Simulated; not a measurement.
Crystals of one structure type (rock salt) and one family of elements, relaxed and computed with plane-wave PAW r²SCAN.

| crystal | V (Å³/atom) | K_Hill (GPa) |
|---|---|---|
| LiBr | 20.57 | 27.9 |
| NaBr | 26.30 | 22.4 |
| LiI | 27.25 | ? |
| RbCl | 36.17 | 16.7 |

Problem. Fit a straight line to ln K against ln V and predict the withheld value.

Solution. Least squares on the 3 shown rows: ln K = -0.91 × ln V + (6.082), with a scatter under 1 %. For LiI this gives 21.6. The run itself gave 20.9, close to the line. Three points fitted with two parameters say little about how far a new crystal may lie from it, so the small scatter is no error bar for the prediction.

All cells were relaxed under the symmetry of their starts (and spin orders); stability against distortions was not tested throughout. Spin–orbit coupling is left out wherever it is not named.

Potentials: the later of the program's two PAW sets.
